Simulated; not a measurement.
Level of theory: DFT r2SCAN, scalar-relativistic, plane waves, PAW. All cells share a 500 eV cutoff and Γ-centred k meshes spaced at most 0.3 Å⁻¹ (0.19 for metals, 2π included).

These are static lattice energies at zero pressure. Larger cells and other orderings weren't all tried, so the list isn't exhaustive. For metals, differences of a few meV/atom aren't resolved. No run is spin-polarised.

(1) Which is lower for Al₃Pd, the Cu3Au (L1_2) or the BiF3 (D0_3) structure, and by how much?

## Answers

(1) The Cu3Au (L1_2) structure, by 135 meV/atom. It takes 15.1 Å³/atom against 15.3.

Run times: 4 of the runs behind this (r2SCAN cell relaxation) needed 24 to 61 s of wall time each, on 1 to 2 threads of AMD EPYC 7B13 (Zen 3) or Arm Neoverse V1 (where recorded). Some shared hosts; development build.
